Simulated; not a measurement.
## K3Mg2Ag3: settings compared

The input file (plane waves):

```yaml
crystal:
  lattice:
    - [2.989001, 5.177099, 0.0]
    - [-2.989001, 5.177099, 0.0]
    - [-2.989001, 1.725696, 7.102415]
  atoms:
    - { symbol: K, position: [0.5, 0.0, 0.5] }
    - { symbol: Ag, position: [0.5, 0.5, 0.0] }
    - { symbol: Ag, position: [0.0, 0.5, 0.0] }
    - { symbol: Ag, position: [0.5, 0.0, 0.0] }
    - { symbol: K, position: [0.0926, 0.8148, 0.2778] }
    - { symbol: K, position: [0.9074, 0.1852, 0.7222] }
    - { symbol: Mg, position: [0.7544, 0.4912, 0.2632] }
    - { symbol: Mg, position: [0.2456, 0.5088, 0.7368] }
  symmetry: { tolerance: 0.0003 }
kpoints:
  mp_grid: { grid: [4, 4, 4], shift: [0, 0, 0] }
magnetization:
  spin_polarized: false
scf:
  occupations: { method: fermi_dirac }
hamiltonian:
  pseudopotentials: { kind: paw }
  xc: r2scan
basis:
  ecutwfc: 500
output:
  forces: true
  stress: true
  eigenvalues: true
relax:
  max_steps: 40
  cell: {}
```

The command:

```bash
dft run input.yaml --threads 1 --pin off --max-ram 2560MiB --backend cpu --events-out ev --progress --plain --runs-dir out
```

Origin of the cell: a known structure type with other elements, at an estimated volume, so it need not be a known compound.

The smearing width isn't typed, so it takes its default of 0.1 eV.

Output of this run (shortened):

```
Warning: crystal.lattice misses the space group found at crystal.symmetry.tolerance 3.0e-4 in a digit that the deck types, which is why this is a warning: making the lattice exact moves one o […]
Pseudopotentials: kind: paw
Pseudopotential: K, paw, valence charge 9, recommended cutoff 500 eV (meta_gga), K.paw
Pseudopotential: Ag, paw, valence charge 19, recommended cutoff 500 eV (meta_gga), Ag.paw
Pseudopotential: Mg, paw, valence charge 10, recommended cutoff 500 eV (meta_gga), Mg.paw
Functional definition: r2SCAN
  exchange = r2scan_x(k0 = k0, k1 = k1, a1 = a1)
  correlation = r2scan_c
Crystal: 8 atoms, lattice volume = 219.811 Å³
Basis set: ecut = 500 eV, 5587 PW (Γ), exchange–correlation on 180×180×240 points (64 copies of the dense FFT grid, shifted against one another)
Bands: 63, of which v1, the nominal top of the filled ones, is band 52 counted from 1 (51 counted from 0)
[… 12 lines left out …]
Initial density: superposition of atomic densities (neutral atoms: chi_scale 0, normalization atom), corrected by the library's trained network
Functional: x = r2scan, c = r2scan; τ floored in thin density (d = 2e-4 eV/Å³)
SCF iter   1: F=—  HF=-31290.196626 eV  Δρ=6.25e-3  dr2=1.38e-1  dr2_τ=8.54e-3  defer=3
SCF iter   2: F=—  HF=-31290.231665 eV  Δρ=3.10e-3  dr2=4.91e-2  dr2_τ=1.15e-3  defer=17
SCF iter   3: F=—  HF=-31290.226146 eV  Δρ=1.13e-3  dr2=1.39e-2  dr2_τ=1.57e-4  defer=17
SCF iter   4: F=—  HF=-31290.225177 eV  Δρ=5.84e-4  dr2=1.61e-3  dr2_τ=2.78e-5  defer=17
SCF iter   5: F=—  HF=-31290.225051 eV  Δρ=2.17e-4  dr2=2.34e-4  dr2_τ=6.30e-6  defer=17
SCF iter   6: F=—  HF=-31290.225022 eV  Δρ=8.29e-5  dr2=2.17e-5  dr2_τ=1.01e-6  defer=17
SCF iter   7: F=—  HF=-31290.225078 eV  Δρ=2.22e-5  dr2=2.38e-6  dr2_τ=8.02e-8  defer=17
SCF iter   8: F=—  HF=-31290.225079 eV  Δρ=7.11e-6  dr2=2.20e-7  dr2_τ=5.35e-9  defer=17
SCF iter   9: F=-31290.225079 eV  HF=-31290.225079 eV  Δρ=2.90e-6  dr2=4.77e-8  dr2_τ=1.03e-9
relax step   1: F+E_penalty+E_count = -31290.225079 eV  Δ(F+E_penalty+E_count) = +0.000e0 eV  max|allowed force component| = 8.392e-1 eV/Å  Δτ_max = 0.0000 Å  P = +5.079 GPa  Ω = 219.811 Å³ […]
relax step   2: F+E_penalty+E_count = -31290.881810 eV  Δ(F+E_penalty+E_count) = -6.567e-1 eV  max|allowed force component| = 4.534e-1 eV/Å  Δτ_max = 0.1949 Å  P = +2.017 GPa  Ω = 239.082 Å³ […]
relax step   3: F+E_penalty+E_count = -31291.047765 eV  Δ(F+E_penalty+E_count) = -1.660e-1 eV  max|allowed force component| = 5.994e-2 eV/Å  Δτ_max = 0.1236 Å  P = +0.392 GPa  Ω = 252.367 Å³ […]
relax step   4: F+E_penalty+E_count = -31291.055839 eV  Δ(F+E_penalty+E_count) = -8.074e-3 eV  max|allowed force component| = 9.682e-3 eV/Å  Δτ_max = 0.0253 Å  P = +0.086 GPa  Ω = 255.946 Å³ […]
relax step   5: F+E_penalty+E_count = -31291.058082 eV  Δ(F+E_penalty+E_count) = -2.243e-3 eV  max|allowed force component| = 1.165e-2 eV/Å  Δτ_max = 0.0102 Å  P = -0.007 GPa  Ω = 257.468 Å³ […]
relax step   6: F+E_penalty+E_count = -31291.058486 eV  Δ(F+E_penalty+E_count) = -4.036e-4 eV  max|allowed force component| = 6.444e-3 eV/Å  Δτ_max = 0.0019 Å  P = -0.003 GPa  Ω = 257.198 Å³ […]
relax step   7: F+E_penalty+E_count = -31291.068570 eV  Δ(F+E_penalty+E_count) = -1.008e-2 eV  max|allowed force component| = 6.293e-3 eV/Å  Δτ_max = 0.0000 Å  P = +0.013 GPa  Ω = 257.198 Å³  stress off target by 3.44e-2 GPa […]
SCF 7 converged in 8 iterations: F = -31291.068570 eV  dr2 = 1.91e-12
basis re-selected at this cell: Δ(F+E_penalty+E_count) = -1.008e-2 eV, ΔP = +0.016 GPa vs the last step (what re-selecting the basis moved, of the pressure what is left beyond the Pulay corre […]
SCF converged after 8 iterations
Free energy (F): -31291.068570 eV
Harris-Foulkes:  -31291.068570 eV  (|F-HF|=7.28e-12)
Internal energy: -31290.952017 eV  (E = F + TS)
E sigma→0 (E₀):  -31291.010293 eV
Entropy (-TS):   -0.116553 eV (-14.569 meV/atom)
Fermi energy:    6.131846 eV
--- Per-component energies (eV) ---
  E_band       = -2447.632493
  E_kinetic    = 2492.359806
  E_local      = -18664.298204  (includes V_loc(G=0)·N_el)
  E_nonlocal   = 473.182274
  E_hartree    = 8010.173272
  E_xc         = -985.107087
  E_vxc        = -1420.411309  (∫ρ·V_xc dr)
  E_paw        = -14723.676452  (= ΣΔE_a)
  E_vpaw       = -1445.962975  (= ΣTr[D̂ρ^β])
  E_aug_tail   = 0.000170  (compensation charges beyond the density's cutoff)
  E_vtau       = 97.151204  (kinetic-family band-sum trace: ∫τ·v_τ [+ j·A + Jᵃ·Aᵃ] dr)
  E_ewald      = -7891.416893
  E_core_change = -2.168904  (= ΣΔE_core)
  E_smearing   = -0.116553  (= −TS)
  Σ components = -31291.068570   (vs F -31291.068570, Δ=0.00e0)
--- Forces (eV/Å), atoms counted from 1 ---
  atom   1  K     -0.000000    -0.000000     0.000000
  atom   2  Ag     0.000000    -0.000000    -0.000000
  atom   3  Ag    -0.000000     0.000000     0.000000
  atom   4  Ag     0.000000    -0.000000     0.000000
  atom   5  K      0.000000    -0.000000     0.001721
  atom   6  K     -0.000000     0.000000    -0.001721
  atom   7  Mg    -0.000000    -0.000000     0.006293
  atom   8  Mg     0.000000     0.000000    -0.006293
  max |Σ_I F_I| component: 8.10e-18 eV/Å
--- Stress (GPa, compression-positive) ---
        0.002231       0.000000      -0.000000
        0.000000       0.002231      -0.000000
       -0.000000      -0.000000       0.034448
  P = ⅓ Tr σ = 0.0130 GPa (0.130 kbar)
--- Relaxed structure (6 steps of the walk, 6 accepted, 1 SCFs on fresh bases) ---
  F+E_penalty+E_count = -31291.068570 eV   max|allowed force component| = 6.293e-3 eV/Å   (the final SCF, on the basis selected at the relaxed cell)
  cell:  # Å, volume = 257.1983 Å³
    - [3.122265, 5.407921, 1.395e-6]
    - [-3.122265, 5.407921, 1.395e-6]
    - [-3.122265, 1.802638, 7.616196]
  atoms:
    - { symbol: K, position: [0.500000, 5.551e-17, 0.500000] }
    - { symbol: Ag, position: [0.500000, 0.500000, 0.0] }
    - { symbol: Ag, position: [-2.699e-17, 0.500000, 0.0] }
    - { symbol: Ag, position: [0.5, -5.239e-17, 0.0] }
    - { symbol: K, position: [0.076720, 0.846560, 0.230160] }
    - { symbol: K, position: [0.923280, 0.153440, 0.769840] }
    - { symbol: Mg, position: [0.758362, 0.483276, 0.275085] }
    - { symbol: Mg, position: [0.241638, 0.516724, 0.724915] }
```

The same input was run again with these changes:

1. `scf.occupations.method` fermi_dirac → gaussian; `scf.occupations.width` default → 0.005
2. `hamiltonian.xc` r2scan → revpbe
3. `scf.mixing.preconditioner` default → ldos; `basis.xc_grid` default → 3
4. `kpoints.mp_grid.grid` [4, 4, 4] → [4, 3, 5]; `scf.max_iter` default → 75

```
 run        end  SCF iterations  volume (Å³/atom)  max force component (eV/Å)  moment (μB)  ΔE(σ→0) (meV/atom)
base  converged              52             32.15                       0.006            –                   0
   1  converged              64             32.37                       0.002            –               -1.05
   2  converged              49             35.29                       0.003            –                   –
   3  converged              51             32.15                       0.006            –                0.02
   4  converged              55             32.14                       0.002            –               -3.94
```

Energies are compared only where functional, datasets, charge and starting cell are the same.

Not properties of the system: run 4 (a mesh that breaks the symmetry).

Caveats of the base run: the k mesh is coarse if the cell is a metal; the relaxation held the start's symmetry, so the end may be a saddle point.

Run 2: forces of this functional can be a tenth off on datasets made under PBE.
Run 4: the k mesh keeps only part of the crystal's symmetry.

The base run ran for 89 s on 1 thread of Intel(R) Xeon(R) 6975P-C (Granite Rapids) (shared host), peak memory 1.3 GiB, from the program's own first density.
